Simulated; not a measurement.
A plane-wave DFT run (scalar-relativistic PAW potentials unless the input names others): input and command.

```yaml
crystal:
  lattice:
    - [6.1814331177, 0.0, 0.0]
    - [0.0, 6.1814331177, 0.0]
    - [0.0, 0.0, 6.1814331177]
  atoms:
    - { symbol: na, position: [0.0, 0.5, 0.25] }
    - { symbol: Na, position: [0.0, 0.5, 0.75] }
    - { symbol: Na, position: [0.25, 0.0, 0.5] }
    - { symbol: Na, position: [0.75, 0.0, 0.5] }
    - { symbol: Na, position: [0.5, 0.75, 0.0] }
    - { symbol: Na, position: [0.5, 0.25, 0.0] }
    - { symbol: Ga, position: [0.0, 0.0, 0.0] }
    - { symbol: Ga, position: [0.5, 0.5, 0.5] }
basis:
  ecutwfc: 420
kpoints:
  mp_grid: { grid: [6, 6, 6] }
hamiltonian:
  xc: pbe
scf:
  occupations: { method: gaussian, width: 0.1 }
  max_iter: 100
output:
  forces: true
  eigenvalues: true
  stress: true
relax:
  adjacent_minimum: "off"
  f_tol: 0.01
  max_steps: 80
  cell: { stress_tol: 0.05 }
```

```bash
dft run input.yaml --threads 1 --pin off --max-ram 2560MiB --backend cpu --events-out ev --progress --plain --runs-dir out
```

Problem. Will this input run?

Solution. The program refuses it, because of an unknown element (crystal.atoms[0].symbol: "Na" → "na"). With the sound run's settings it is accepted.

Abridged log:
```
Error: YAML parse error: error: line 7 column 17: `na` is not an element symbol (H … Og, case-exact)
 --> <input>:7:17
  |
5 |     - [0.0, 0.0, 6.1814331177]
6 |   atoms:
7 |     - { symbol: na, position: [0.0, 0.5, 0.25] }
  |                 ^ `na` is not an element symbol (H … Og, case-exact)
8 |     - { symbol: Na, position: [0.0, 0.5, 0.75] }
9 |     - { symbol: Na, position: [0.25, 0.0, 0.5] }
  |
```